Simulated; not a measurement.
### Question
Ta2Se in space group P4/nmm (No. 129; Ta on 2c, Se on 2c, Ta on 2c) is relaxed with DFT-PBE with PAW potentials. What lattice parameters of the conventional cell result?

### Answer
a = 3.389 Å, c = 10.680 Å.

### Question
Give the free coordinates with the occupied sites.

### Answer
In one choice of origin and axes:

```
atom  site  symmetry       x       y       z
----  ----  --------  ------  ------  ------
Ta      2c       4mm  0.0000  0.5000  0.2240
Se      2c       4mm  0.5000  0.0000  0.3405
Ta      2c       4mm  0.5000  0.0000  0.0714
```

### Question
Is it a metal or does it have a gap at this level?

### Answer
No gap at this level.

The workflow started from an entry of the Crystallography Open Database (COD). Its standing as an ambient phase is unchecked. The cell was relaxed with PBE under the symmetry of its start; whether a distortion lowers the energy is not shown. The run is not spin-polarised. A crystal of weakly bound layers computed without a dispersion correction: the cell and the soft elastic constants depend strongly on that. Spin–orbit coupling is left out wherever it is not named.

Potentials: the later of the program's two PAW sets.
